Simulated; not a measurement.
Given:

Ni:
```yaml
crystal:
  lattice:
    - [2.44759, 0.00000, 0.00000]
    - [-1.22380, 2.11968, 0.00000]
    - [0.00000, 0.00000, 8.01879]
  atoms:
    - { symbol: Ni, position: [0.00000, 0.00000, 0.00000] }
    - { symbol: Ni, position: [0.33333, 0.66667, 0.25000] }
    - { symbol: Ni, position: [0.00000, 0.00000, 0.50000] }
    - { symbol: Ni, position: [0.66667, 0.33333, 0.75000] }
```
The run is spin-polarised.

This is the PBEsol-relaxed structure.

All from PBEsol (plane waves, PAW), unless another level is named. Give the magnetic order.

ferromagnetic.

Space group P6_3/mmc (dhcp (α-La type)). The start of the workflow was typed in or built on a structure type; the Crystallography Open Database files this formula in space group No. 194, but the cells were not matched. It is not the phase usual at ambient conditions (space group No. 225). Symmetry was held in the PBEsol relaxation; whether a distortion lowers the energy is not shown. Spin order of the final state: ferromagnetic, chosen from 3 collinear starts compared on coarse meshes (ties went to the first, and starts can fall back to one state), not a proven ground state.

Potentials: the earlier of the program's two PAW sets. The files were generated under PBE; for other functionals the program regenerates the frozen cores, and for LDA and PBEsol the local potential too.
